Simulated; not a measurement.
A starting guess for Ce:

```
CELL_PARAMETERS angstrom
      3.37574     0.00000     0.00000
      0.00000     3.37574     0.00000
      0.00000     0.00000     3.37574
ATOMIC_POSITIONS crystal
  Ce 0.00000 0.00000 0.00000
```
Starting moments (μB, in the order of the atoms Ce): 1.0.

**Question.** What pressure does plane-wave PAW PBE find here?

**Answer.** -5.6 GPa.

**Question.** Cell and atoms are relaxed under the start's symmetry. What changes?

**Answer.** The volume shrinks by 36.2 % and the energy changes by -404 meV/atom; space group Pm-3m. Structure at the end of this first relaxation, on a coarse k-mesh:
```
CELL_PARAMETERS angstrom
      2.90659     0.00000     0.00000
      0.00000     2.90659     0.00000
      0.00000     0.00000     2.90659
ATOMIC_POSITIONS crystal
  Ce 0.00000 0.00000 0.00000
```

The cell is a constructed one: a structure type filled with these elements; neither database checked (COD, Materials Project) lists it. It is not the phase usual at ambient conditions (space group No. 225). The PBE relaxation kept the symmetry of its start. At this level the phase is dynamically unstable (imaginary phonons). The workflow began spin-polarised and lost its moments. The 4f shell is in the valence. No Hubbard U is applied. Spin–orbit coupling is left out wherever it is not named.

Potentials: the later of the program's two PAW sets.
